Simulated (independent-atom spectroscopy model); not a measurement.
**X-ray reflectivity of Ti / MgO**

Calculated: specular X-ray reflectivity by Parratt recursion with Névot-Croce roughness and Henke factors; no beam divergence or background; θ is the grazing angle of incidence, not 2θ. Photon energy 6930.3 eV; layers from the top.

```
layer  density (g/cm³)  thickness (nm)  roughness of its top (nm)
   Ti              4.4            29.7                       0.23
  MgO             3.58       substrate                       0.91
```

(θ (°), log₁₀ R): (0.090, -0.03), (0.130, -0.04), (0.170, -0.05), (0.210, -0.07), (0.250, -0.10), (0.290, -0.15), (0.330, -0.31), (0.370, -0.78), (0.410, -1.11), (0.450, -1.32), (0.490, -1.67), (0.530, -1.76), (0.570, -1.86), (0.610, -2.12), (0.650, -2.27), (0.690, -2.28), (0.730, -2.40), (0.770, -2.62), (0.810, -2.69), (0.850, -2.69), (0.890, -2.80), (0.930, -2.98), (0.970, -3.03), (1.010, -3.03), (1.050, -3.12), (1.090, -3.27), (1.130, -3.33), (1.170, -3.32), (1.210, -3.39), (1.250, -3.52), (1.290, -3.58), (1.330, -3.58), (1.370, -3.63), (1.410, -3.74), (1.450, -3.80), (1.490, -3.81), (1.530, -3.85), (1.570, -3.93), (1.610, -4.00), (1.650, -4.02), (1.690, -4.05), (1.730, -4.12), (1.770, -4.18), (1.810, -4.21), (1.850, -4.24), (1.890, -4.29), (1.930, -4.35), (1.970, -4.39), (2.010, -4.41), (2.050, -4.45)

The reflectivity stays below one half from 0.33° on. Away from its ends the grid shows no minima deeper than 0.02 in log₁₀ R, and log₁₀ R is -4.5 at 2.05°.
